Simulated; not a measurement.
# LaAt (space group P6_3/mmc, from a cell of LaI)

Method: PBEsol, scalar-relativistic; no spin polarisation; PAW, 600 eV, Γ-centred 10×10×4 mesh, 0.05 eV Gaussian smearing; PAW files: the program's generated set soft_2.

```
CELL_PARAMETERS angstrom
3.96623 0.00000 0.00000
-1.98311 3.43485 0.00000
0.00000 0.00000 9.89729
ATOMIC_POSITIONS crystal
La 0.00000 0.00000 0.00000
La 0.00000 0.00000 0.50000
At 0.33333 0.66667 0.25000
At 0.66667 0.33333 0.75000
```

The start was a prototype's sites filled with these elements, not a measured cell.

The cell above was scaled in volume, and shape and atoms were relaxed at each volume within its symmetry. Energies are counted from the cell above.

Cell and atoms are those of this level's equilibrium.

```csv
V (Å³/atom),ΔE (meV/atom),P from the stress (GPa)
32.360,8.35,2.06
33.035,2.01,0.97
33.709,0.00,0.00
34.383,1.80,-0.86
35.057,7.05,-1.63
```

Do the energies and the pressures agree? Compare −ΔE/ΔV between neighbouring points (1 meV/Å³ = 0.1602 GPa) with the mean of their pressures.

```
interval (Å³/atom)  −ΔE/ΔV (GPa)  mean P (GPa)
    32.36 to 33.03           1.5           1.5
    33.03 to 33.71           0.5           0.5
    33.71 to 34.38          -0.4          -0.4
    34.38 to 35.06          -1.2          -1.2
```
They differ by 0.01 GPa at most.

What do the two routes give for V0, B0 and B0′?

A third-order Birch–Murnaghan fit of the energies: V0 = 33.71 Å³/atom, B0 = 46 GPa, B0′ = 4.8. A polynomial of P in ln V, with B = −dP/d ln V at P = 0: V0 = 33.71 Å³/atom, B0 = 46 GPa, B0′ = 4.9.

B0·V0 = 45.6 GPa × 33.71 Å³ = 9.59 eV/atom sets the scale: near the minimum ΔE ≈ ½ B0 V0 x², with x = V/V0 − 1, and a pressure of 0.5 GPa squeezes the volume by about 1 %. At the ends of the curve: x = −4.0 % predicts 7.7 meV/atom and the run gives 8.4; x = +4.0 % predicts 7.6 meV/atom and the run gives 7.1. The lopsidedness is anharmonic: atoms resist being pushed together more than being pulled apart.

No spin–orbit coupling, a notable omission for heavy elements. The cutoff lies a little under the one recommended for one of the datasets. The run is a metal.

Wall times with 4 atoms in the input, where recorded: PBEsol fixed-volume relaxation (4 runs), 20 to 29 s each; PBEsol single point, 42 s. They ran on 4 threads (processor not recorded). Launch command: `dft run input.yaml --threads 4 --pin off --max-ram 4096MiB --backend cpu --events-out ev --progress --plain --runs-dir out`. The times give a sense of scale, and aren't a controlled comparison. The program was a development build.
